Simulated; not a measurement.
**LaB: computed property card**

LaB:
```cif
data_BLa
_chemical_formula_sum 'La1 B1'
_space_group_name_H-M_alt 'P 1'
_space_group_IT_number 1
_cell_length_a 4.02203
_cell_length_b 4.02203
_cell_length_c 4.02203
_cell_angle_alpha 60.000
_cell_angle_beta 60.000
_cell_angle_gamma 60.000
loop_
_space_group_symop_operation_xyz
  'x, y, z'
loop_
_atom_site_label
_atom_site_type_symbol
_atom_site_fract_x
_atom_site_fract_y
_atom_site_fract_z
_atom_site_occupancy
La1 La 0.00000 0.00000 0.00000 1
B1 B 0.50000 0.50000 0.50000 1
```

Space group Fm-3m (No. 225), rock salt; conventional cell a = b = c = 5.688 Å, α = β = γ = 90.00°.

Method: r²SCAN (plane waves, PAW). Geometry: relaxed at this level of theory. Other levels are named where they apply.

**Cell and energy**

```yaml
volume_per_atom: 23.00 Å³
density: 5.40 g/cm³
Formation energy from the elements (no fitted shifts): 0.53 eV/atom
```

**Electronic structure**

```yaml
electronic_character: metallic (no gap)
Density of states at the Fermi level: 3.1 states/eV per atom (mean over ±0.08 eV)
Gap with spin–orbit coupling: none (metallic)
```

**Mechanics**

```yaml
Elastic constants (relaxed ions, GPa): C11 = 1.4, C12 = 84.6, C44 = 7.5
mechanical_stability: unstable (C has a negative eigenvalue)
```

**Charges**

```yaml
bader_charges: La +1.36, B -1.36 e
```

The start of the workflow was typed in or built on a structure type; neither database checked (COD, Materials Project) lists it. It is a hypothetical cell. No magnetic moments were set, so a magnetic state is not ruled out. The cell was relaxed with r²SCAN under the symmetry of its start. Its formation energy is positive at this level, so it is unstable against the elements, and as C11 is below C12 it is not even metastable: a tetragonal strain lowers its energy. As this level gives no gap, shear constants depend on the k-mesh and smearing (Fermi–Dirac, 0.1 eV here). On the denser mesh and wider smearing of the elastic run this cell carries a stress of 0.5 GPa. The references are the lowest solids computed at this level, not always the standard phases. Spin–orbit coupling is left out wherever it is not named.

Potentials: the earlier of the program's two PAW sets. The files were generated under PBE; for other functionals the program regenerates the frozen cores, and for LDA and PBEsol the local potential too.
